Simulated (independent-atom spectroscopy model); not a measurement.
# Ion backscattering of CsCu₄S₃

Material: CsCu₄S₃, density 5.257 g/cm³ (from a DFT-relaxed cell). Calculated for a thin film: kinematic factor at the mean atomic weight, Rutherford cross section in the laboratory frame with L'Ecuyer screening, area = atoms × cross section. Energy loss, isotope splitting and nuclear resonances are left out, resolution is ideal, and atoms about as light as the ion give no peak.

Conditions: 2.3 MeV ⁴He ions, scattering angle 150°.

```csv
energy (keV),assignment,relative intensity,kinematic factor,cross section (b/sr)
1440,S,22.4,0.6259,0.280
1818,Cu,100.0,0.7903,0.936
2055,Cs,89.9,0.8937,3.37
```
